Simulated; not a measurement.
Input:

Input:
```yaml
crystal:
  lattice:
    - [0.0, 6.5902348617, 12.474678824]
    - [5.3966053593, 0.0, 12.474678824]
    - [5.3966053593, 6.5902348617, 0.0]
  atoms:
    - { symbol: S, position: [0.8845562287, 0.7700576871, 0.7680509906] }
    - { symbol: S, position: [0.7700576871, 0.8845562287, 0.5773350936] }
    - { symbol: S, position: [0.5773350936, 0.7680509906, 0.7700576871] }
    - { symbol: S, position: [0.7680509906, 0.5773350936, 0.8845562287] }
    - { symbol: S, position: [0.3654437713, 0.4799423129, 0.4819490094] }
    - { symbol: S, position: [0.4799423129, 0.3654437713, 0.6726649064] }
    - { symbol: S, position: [0.6726649064, 0.4819490094, 0.4799423129] }
    - { symbol: S, position: [0.4819490094, 0.6726649064, 0.3654437713] }
    - { symbol: S, position: [0.8215212813, 0.9373337527, 0.8880216459] }
    - { symbol: S, position: [0.9373337527, 0.8215212813, 0.3531233201] }
    - { symbol: S, position: [0.3531233201, 0.8880216459, 0.9373337527] }
    - { symbol: S, position: [0.8880216459, 0.3531233201, 0.8215212813] }
    - { symbol: S, position: [0.4284787187, 0.3126662473, 0.3619783541] }
    - { symbol: S, position: [0.3126662473, 0.4284787187, 0.8968766799] }
    - { symbol: S, position: [0.8968766799, 0.3619783541, 0.3126662473] }
    - { symbol: S, position: [0.3619783541, 0.8968766799, 0.4284787187] }
    - { symbol: S, position: [0.0138096244, 0.8888333507, 0.7913445807] }
    - { symbol: S, position: [0.8888333507, 0.0138096244, 0.3060124443] }
    - { symbol: S, position: [0.3060124443, 0.7913445807, 0.8888333507] }
    - { symbol: S, position: [0.7913445807, 0.3060124443, 0.0138096244] }
    - { symbol: S, position: [0.2361903756, 0.3611666493, 0.4586554193] }
    - { symbol: S, position: [0.3611666493, 0.2361903756, 0.9439875557] }
    - { symbol: S, position: [0.9439875557, 0.4586554193, 0.3611666493] }
    - { symbol: S, position: [0.4586554193, 0.9439875557, 0.2361903756] }
    - { symbol: S, position: [0.9497172935, 0.0580792531, 0.6152661686] }
    - { symbol: S, position: [0.0580792531, 0.9497172935, 0.3769372848] }
    - { symbol: S, position: [0.3769372848, 0.6152661686, 0.0580792531] }
    - { symbol: S, position: [0.6152661686, 0.3769372848, 0.9497172935] }
    - { symbol: S, position: [0.3002827065, 0.1919207469, 0.6347338314] }
    - { symbol: S, position: [0.1919207469, 0.3002827065, 0.8730627152] }
    - { symbol: S, position: [0.8730627152, 0.6347338314, 0.1919207469] }
    - { symbol: S, position: [0.6347338314, 0.8730627152, 0.3002827065] }
kpoints:
  mp_grid: { grid: [4, 4, 4] }
hamiltonian:
  xc: r2scan
  pseudopotentials: { kind: paw }
scf:
  occupations: { method: gaussian, width: 0.01 }
relax:
  f_tol: 0.01
  max_steps: 60
  cell: { stress_tol: 0.008 }
output: { eigenvalues: true }
```

Output (shortened):

```
Pseudopotential: S, paw, valence charge 6
Functional definition: r2SCAN
Crystal: 32 atoms, lattice volume = 887.321 Å³
Basis set: ecut = 500 eV, 22487 PW (Γ), exchange–correlation on 432×400×256 points (64 copies of the dense FFT grid, shifted against one another)
Bands: 128, of which v1, the nominal top of the filled ones, is band 96 counted from 1 (95 counted from 0)
Symmetry: 8 space group operations
Space group: Fddd (ITA 70), of the structure as read, at distance tolerance 9.6e-5 Å
k-points: 18 of 64
SCF 1 converged in 7 iterations: F = -28986.117950 eV  dr2 = 7.43e-8
relax step   1: F+E_penalty+E_count = -28986.11795010 eV  Δ(F+E_penalty+E_count) = +0.000e0 eV  max|allowed force component| = 5.170e-3 eV/Å  Δτ_max = 0.0000 Å  P = -0.008 GPa  Ω = 887.321 Å³  (7 SCF iters, dr2 threshold 1.00e-7 eV, accepted)
Crystal: 32 atoms, lattice volume = 887.980 Å³
Basis set: ecut = 500 eV, 22547 PW (Γ), exchange–correlation on 432×400×256 points (64 copies of the dense FFT grid, shifted against one another)
SCF 2 converged in 8 iterations: F = -28986.117691 eV  dr2 = 4.65e-10
relax step   2: F+E_penalty+E_count = -28986.11769085 eV  Δ(F+E_penalty+E_count) = +2.592e-4 eV  max|allowed force component| = 9.346e-3 eV/Å  Δτ_max = 0.0186 Å  P = +0.007 GPa  Ω = 887.980 Å³  energy of the carried Pulay correction = -6.916e-5 eV  (8 SCF …
Crystal: 32 atoms, lattice volume = 887.901 Å³
SCF 3 converged in 10 iterations: F = -28986.118220 eV  dr2 = 4.17e-12
relax step   3: F+E_penalty+E_count = -28986.11822021 eV  Δ(F+E_penalty+E_count) = -2.701e-4 eV  max|allowed force component| = 2.171e-3 eV/Å  Δτ_max = 0.0081 Å  P =  0.000 GPa  Ω = 887.901 Å³  energy of the carried Pulay correction = -6.174e-5 eV  (10 SCF iters, accepted)
Crystal: 32 atoms, lattice volume = 887.950 Å³
SCF 4 converged in 8 iterations: F = -28986.118238 eV  dr2 = 9.06e-13
relax step   4: F+E_penalty+E_count = -28986.11823808 eV  Δ(F+E_penalty+E_count) = -1.787e-5 eV  max|allowed force component| = 1.603e-3 eV/Å  Δτ_max = 0.0010 Å  P = +0.001 GPa  Ω = 887.950 Å³  energy of the carried Pulay correction = -6.795e-5 eV  (8 SCF iters, accepted)
Crystal: 32 atoms, lattice volume = 888.253 Å³
Basis set: ecut = 500 eV, 22563 PW (Γ), exchange–correlation on 432×400×256 points (64 copies of the dense FFT grid, shifted against one another)
SCF 5 converged in 9 iterations: F = -28986.118232 eV  dr2 = 1.83e-12
relax step   5: F+E_penalty+E_count = -28986.11823185 eV  Δ(F+E_penalty+E_count) = +6.224e-6 eV  max|allowed force component| = 8.253e-4 eV/Å  Δτ_max = 0.0030 Å  P = +0.001 GPa  Ω = 888.253 Å³  energy of the carried Pulay correction = -1.015e-4 eV  (9 SCF iters, accepted)
Crystal: 32 atoms, lattice volume = 888.253 Å³
SCF 6 converged in 6 iterations: F = -28986.118346 eV  dr2 = 3.41e-12
relax step   6: F+E_penalty+E_count = -28986.11834609 eV  Δ(F+E_penalty+E_count) = -1.142e-4 eV  max|allowed force component| = 8.288e-4 eV/Å  Δτ_max = 0.0000 Å  P = +0.001 GPa  Ω = 888.253 Å³  stress off target by 4.44e-3 GPa  SCF on the basis re-selected at …
SCF converged after 6 iterations
Stability not checked: this state was not tested for a lower state beside it, because too few of the mixer's solves of this state at the end of the SCF gave a …
Free energy (F): -28986.118346 eV
Harris-Foulkes:  -28986.118346 eV  (|F-HF|=7.28e-12)
Internal energy: -28986.118346 eV  (E = F + TS)
E sigma→0 (E₀):  -28986.118346 eV
Fermi energy:    3.237421 eV
--- Per-component energies (eV) ---
  E_band       = -860.524453
  E_kinetic    = 3379.072258
  E_local      = -6347.135807  (includes V_loc(G=0)·N_el)
  E_nonlocal   = 919.080280
  E_hartree    = 2099.472085
  E_xc         = -2906.795035
  E_vxc        = -2998.901220  (∫ρ·V_xc dr)
  E_paw        = -19501.842904  (= ΣΔE_a)
  E_vpaw       = -162.859155  (= ΣTr[D̂ρ^β])
  E_aug_tail   = 0.000030  (compensation charges beyond the density's cutoff)
  E_vtau       = 151.274981  (kinetic-family band-sum trace: ∫τ·v_τ [+ j·A + Jᵃ·Aᵃ] dr)
  E_ewald      = -6624.456717
  E_core_change = -3.512536  (= ΣΔE_core)
  E_smearing   =  0.000000  (= −TS)
  E_closure    = 0.000000  (closes the sum)
  Σ components = -28986.118346   (vs F -28986.118346, Δ=0.00e0)
--- Forces (eV/Å), atoms counted from 1 ---
  atom   1  S      0.00051236     0.00077274    -0.00036993
  atom   2  S     -0.00051236    -0.00077274    -0.00036993
  atom   3  S      0.00051236    -0.00077274     0.00036993
  atom   4  S     -0.00051236     0.00077274     0.00036993
  atom   5  S     -0.00051236    -0.00077274     0.00036993
  atom   6  S      0.00051236     0.00077274     0.00036993
  atom   7  S     -0.00051236     0.00077274    -0.00036993
  atom   8  S      0.00051236    -0.00077274    -0.00036993
  atom   9  S     -0.00032399     0.00024246    -0.00009476
  atom  10  S      0.00032399    -0.00024246    -0.00009476
  atom  11  S     -0.00032399    -0.00024246     0.00009476
  atom  12  S      0.00032399     0.00024246     0.00009476
  atom  13  S      0.00032399    -0.00024246     0.00009476
  atom  14  S     -0.00032399     0.00024246     0.00009476
  atom  15  S      0.00032399     0.00024246    -0.00009476
  atom  16  S     -0.00032399    -0.00024246    -0.00009476
  atom  17  S      0.00059216    -0.00022073    -0.00038340
  atom  18  S     -0.00059216     0.00022073    -0.00038340
  atom  19  S      0.00059216     0.00022073     0.00038340
  atom  20  S     -0.00059216    -0.00022073     0.00038340
  atom  21  S     -0.00059216     0.00022073     0.00038340
  atom  22  S      0.00059216    -0.00022073     0.00038340
  atom  23  S     -0.00059216    -0.00022073    -0.00038340
  atom  24  S      0.00059216     0.00022073    -0.00038340
  atom  25  S     -0.00017361    -0.00072260     0.00082881
  atom  26  S      0.00017361     0.00072260     0.00082881
  atom  27  S     -0.00017361     0.00072260    -0.00082881
  atom  28  S      0.00017361    -0.00072260    -0.00082881
  atom  29  S      0.00017361     0.00072260    -0.00082881
  atom  30  S     -0.00017361    -0.00072260    -0.00082881
  atom  31  S      0.00017361    -0.00072260     0.00082881
  atom  32  S     -0.00017361     0.00072260     0.00082881
  max |Σ_I F_I| component: 1.63e-18 eV/Å
--- Stress (GPa, compression-positive) ---
       -0.000632       0.000000       0.000000
        0.000000       0.000597       0.000000
        0.000000       0.000000       0.004439
  P = ⅓ Tr σ = 0.0015 GPa (0.015 kbar)
--- Band table (eV; the first three rows and the last of 18) ---
  k-point 0: bands = ["-15.1004", "-14.9739", "-14.9656", "-14.9553", "-14.2269", "-14.1728", "-14.1615", "-14.1388", "-14.1198", "-14.1116", "-14.1062", "-14.0728", "-11.9304", "-11.9292", "-11.9179", "-11.9067", "-11.8996", "-11.8935", "-11.8860", …
  k-point 1: bands = ["-15.0776", "-14.9857", "-14.9710", "-14.9547", "-14.2125", "-14.1916", "-14.1613", "-14.1298", "-14.1286", "-14.1164", "-14.1036", "-14.0840", "-11.9459", "-11.9336", "-11.9126", "-11.9045", "-11.8922", "-11.8873", "-11.8849", …
  k-point 2: bands = ["-15.0382", "-15.0045", "-14.9902", "-14.9502", "-14.2229", "-14.1612", "-14.1512", "-14.1459", "-14.1393", "-14.1272", "-14.1088", "-14.0886", "-11.9573", "-11.9381", "-11.9050", "-11.9021", "-11.8898", "-11.8851", "-11.8786", …
  k-point 17: bands = ["-15.0500", "-15.0500", "-14.9517", "-14.9517", "-14.1677", "-14.1677", "-14.1516", "-14.1516", "-14.1196", "-14.1196", "-14.1125", "-14.1125", "-11.9270", "-11.9270", "-11.9115", "-11.9115", "-11.8978", "-11.8978", "-11.8868", …
--- Relaxed structure (5 steps of the walk, 4 accepted, 1 SCFs on fresh bases) ---
  F+E_penalty+E_count = -28986.11834609 eV   max|allowed force component| = 8.288e-4 eV/Å   (the final SCF, on the basis selected at the relaxed cell)
  cell:  # Å, volume = 888.2532 Å³
    - [0.0, 6.603911427635449, 12.457013722133599]
    - [5.398730166650323, 4.56485852002347e-19, 12.457013722133599]
    - [5.398730166650323, 6.603911427635449, 2.411564272060405e-19]
  atoms:
    - { symbol: S, position: [0.8841470915998573, 0.7698414712406054, 0.7681374265207428] }
    - { symbol: S, position: [0.7698414712406051, 0.8841470915998576, 0.577874010638795] }
    - { symbol: S, position: [0.5778740106387947, 0.768137426520743, 0.7698414712406052] }
    - { symbol: S, position: [0.7681374265207427, 0.5778740106387951, 0.8841470915998575] }
    - { symbol: S, position: [0.3658529084001428, 0.48015852875939485, 0.4818625734792574] }
    - { symbol: S, position: [0.48015852875939474, 0.3658529084001429, 0.6721259893612048] }
    - { symbol: S, position: [0.672125989361205, 0.48186257347925765, 0.4801585287593946] }
    - { symbol: S, position: [0.48186257347925754, 0.6721259893612052, 0.3658529084001426] }
    - { symbol: S, position: [0.8208842919090701, 0.9372885805445491, 0.8881886894017283] }
    - { symbol: S, position: [0.9372885805445492, 0.82088429190907, 0.353638438144652] }
    - { symbol: S, position: [0.35363843814465246, 0.8881886894017288, 0.9372885805445488] }
    - { symbol: S, position: [0.8881886894017289, 0.35363843814465235, 0.8208842919090698] }
    - { symbol: S, position: [0.4291157080909304, 0.31271141945545083, 0.361811310598271] }
    - { symbol: S, position: [0.312711419455451, 0.42911570809093025, 0.8963615618553475] }
    - { symbol: S, position: [0.8963615618553478, 0.36181131059827115, 0.31271141945545067] }
    - { symbol: S, position: [0.3618113105982713, 0.8963615618553477, 0.42911570809093014] }
    - { symbol: S, position: [0.013065720265278746, 0.8891409422691405, 0.7914306025828546] }
    - { symbol: S, position: [0.8891409422691405, 0.013065720265278802, 0.3063627348827261] }
    - { symbol: S, position: [0.30636273488272614, 0.7914306025828547, 0.8891409422691404] }
    - { symbol: S, position: [0.7914306025828546, 0.30636273488272625, 0.013065720265278746] }
    - { symbol: S, position: [0.2369342797347213, 0.3608590577308595, 0.4585693974171453] }
    - { symbol: S, position: [0.36085905773085947, 0.23693427973472136, 0.9436372651172739] }
    - { symbol: S, position: [0.9436372651172741, 0.45856939741714575, 0.36085905773085925] }
    - { symbol: S, position: [0.4585693974171457, 0.9436372651172742, 0.23693427973472092] }
    - { symbol: S, position: [0.9492591550707394, 0.05806367845131294, 0.6153551713442466] }
    - { symbol: S, position: [0.05806367845131305, 0.9492591550707392, 0.3773219951337009] }
    - { symbol: S, position: [0.3773219951337012, 0.6153551713442467, 0.05806367845131283] }
    - { symbol: S, position: [0.6153551713442467, 0.37732199513370107, 0.9492591550707392] }
    - { symbol: S, position: [0.3007408449292607, 0.19193632154868703, 0.6346448286557532] }
    - { symbol: S, position: [0.19193632154868703, 0.3007408449292607, 0.8726780048662989] }
    - { symbol: S, position: [0.8726780048662992, 0.6346448286557536, 0.19193632154868667] }
    - { symbol: S, position: [0.6346448286557536, 0.8726780048662992, 0.30074084492926045] }
```

Cost: around 25 core-minutes (rough) on shared cores.

The cell was relaxed with r²SCAN under the symmetry of its start. A crystal of weakly bound molecules computed without a dispersion correction: the cell and the soft elastic constants depend strongly on that.

Potentials: the later of the program's two PAW sets.

The program is a plane-wave DFT code.
